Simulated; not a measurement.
SnTeO3 in space group R3c (No. 161; Sn on 6a, Te on 6a, O on 18b) at seven volumes, r²SCAN in a plane-wave PAW code, shape and atoms relaxed at each. One row is withheld.

| V (Å³/atom) | P (GPa) | gap on the k-mesh (eV) |
|---|---|---|
| 15.100 | 3.97 | 2.54 |
| 15.598 | 2.32 | 2.61 |
| 16.096 | 1.01 | 2.67 |
| 16.594 | 0.00 | 2.72 |
| 17.091 | -0.77 | 2.77 |
| 17.589 | -1.36 | 2.82 |
| 18.087 | ? | ? |

Fit the shown pressures and predict the withheld one.

P = (3/2)B₀(x^(7/2) − x^(5/2))[1 + (3/4)(B′ − 4)(x − 1)] with x = (V₀/V)^(2/3). Least squares on the six rows gives V₀ = 16.596 Å³/atom, B₀ = 29.4 GPa, B′ = 7.74. At V = 18.087, x = 0.9443 and P = -1.80 GPa. The run itself gave -1.78 GPa.

Do the same for the gap.

A parabola in y = ln(V/V₀) gives E_g = 2.72 + (1.7)y + (-2)y² eV; at y = 0.0860 that is 2.86 eV. The run gave 2.88 eV.

The start of the workflow was typed in or built on a structure type; neither database checked (COD, Materials Project) lists it. Whether it is the stable phase at ambient conditions was not checked. Symmetry was held in the r²SCAN relaxation; whether a distortion lowers the energy is not shown. The volume moved by 26 % from the start of the relaxation. Spin–orbit coupling is left out wherever it is not named.

Potentials: the later of the program's two PAW sets.
